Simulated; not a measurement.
The calculation used DFT PBE, scalar-relativistic, plane waves, PAW. All cells share a 420 eV cutoff and Γ-centred k meshes spaced at most 0.3 Å⁻¹ (0.19 for metals, 2π included).

All energies are static (0 K, no zero-point motion). The comparison covers the computed candidates alone. For metals, differences of a few meV/atom aren't resolved. Spin–orbit coupling is left out. No run is spin-polarised.

4 distinct structures were compared, and only named types are asked about.

(1) Which is lower for BaAu₂, the fluorite or the cubic Laves (C15) structure, and by how much?

(2) Which is lower for BaAu₂, the AlB2 or the fluorite structure, and by how much?

(3) Which is lower for BaAu₂, the AlB2 or the cubic Laves (C15) structure, and by how much?

## Answers

(1) The cubic Laves (C15) structure, by 108 meV/atom. It takes 25.7 Å³/atom against 37.0.

(2) The AlB2 structure, by 327 meV/atom. It takes 29.1 Å³/atom against 37.0.

(3) The AlB2 structure, by 218 meV/atom. It takes 29.1 Å³/atom against 25.7.

Run times: 7 of the runs behind this (PBE cell relaxation) took 13 s to 6.1 min of wall time each (median 33 s), on one thread of various AMD EPYC and Intel Xeon processors (where recorded). Some hosts were shared with other jobs. The program was a development build.
